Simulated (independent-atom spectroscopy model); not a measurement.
Model calculation of the angle-resolved photoelectron peak ratio of a uniform film on a substrate, with effective attenuation lengths from TPP-2M inelastic mean free paths (nominal band gaps) corrected for elastic scattering by the single-scattering albedo, Dirac-Hartree-Slater cross sections, magic-angle geometry in the dipole approximation. Angles are from the surface normal. Film SnO₂ (6.55 g/cm³) on SrTiO₃ (5.12 g/cm³), photon energy 1486.7 eV, peaks Sn 3d5/2 (film) and Ti 2p3/2 (substrate).

Attenuation lengths: 1.51 nm for the film peak in the film, 1.55 nm for the substrate peak in the film and 1.69 nm in the substrate.

Question: The model is R = R∞·[1 − exp(−d/(L_f cos θ))]/exp(−d/(L_s cos θ)), with L_f and L_s the lengths of the film and substrate peaks in the film, and R∞ = 3.956 the ratio of the two bulk signals. How thick is the film?

```tsv
emission angle (°)	film/substrate ratio
0	17.5
10	18.0
20	19.9
30	23.8
40	31.8
45	38.9
50	50.4
55	70.5
```

Answer: d = 2.6 nm. At normal emission 1 − exp(−d/L_f) = 0.822 and exp(−d/L_s) = 0.186, which gives R ≈ 17.5.
